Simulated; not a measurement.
ZnO (rock salt), relaxed and computed with several functionals (plane waves, PAW).

```json
[
 {"functional": "PBEsol", "a (Å)": "4.265", "gap (eV)": "0.88", "B₀ by P(V) fit (GPa)": "187"},
 {"functional": "HSE06", "a (Å)": "4.274", "gap (eV)": "2.71", "B₀ by P(V) fit (GPa)": "188"},
 {"functional": "LDA", "a (Å)": "4.213", "gap (eV)": "1.11", "B₀ by P(V) fit (GPa)": "207"},
 {"functional": "PBE", "a (Å)": "4.330", "gap (eV)": "0.75", "B₀ by P(V) fit (GPa)": "165"},
 {"functional": "r²SCAN", "a (Å)": "4.268", "gap (eV)": "1.57", "B₀ by P(V) fit (GPa)": "193"}
]
```

Not the usual ambient phase: ZnO, rock salt. All cells were relaxed under the symmetry of their starts (and spin orders); stability against distortions was not tested throughout.

Potentials: the later of the program's two PAW sets.

The program is a plane-wave DFT code.
